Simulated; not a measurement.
Input:

YIn:
```yaml
crystal:
  lattice:
    - [3.76787, 0.00000, 0.00000]
    - [0.00000, 3.76787, 0.00000]
    - [0.00000, 0.00000, 3.76787]
  atoms:
    - { symbol: Y, position: [0.50000, 0.50000, 0.50000] }
    - { symbol: In, position: [0.00000, 0.00000, 0.00000] }
```

This is the PBE-relaxed structure.

**Question.** All from the unnamed program at the PBE level (PAW), unless another level is named. Give the bulk modulus (Birch–Murnaghan fit).

**Answer.** 56.7 GPa.

**Question.** Give the highest zone-centre frequency.

**Answer.** 126 cm^-1.

**Question.** And the elastic constants (relaxed ions, GPa)?

**Answer.** C11 = 64.6, C12 = 52.8, C44 = 43.3.

Space group Pm-3m (CsCl type). The first step of the workflow began from a Materials Project structure, measured or hypothetical; the Crystallography Open Database files this formula in space group No. 221, but the cells were not matched. Its standing as an ambient phase is unchecked. Symmetry was held in the PBE relaxation; phonons on a q-mesh show no instability. The run is not spin-polarised. As this level gives no gap, shear constants depend on the k-mesh and smearing (Fermi–Dirac, 0.1 eV here). As this level gives no gap, phonon frequencies hold no LO–TO term and depend on the k-mesh and smearing (Fermi–Dirac, 0.1 eV here).

Potentials: the later of the program's two PAW sets.
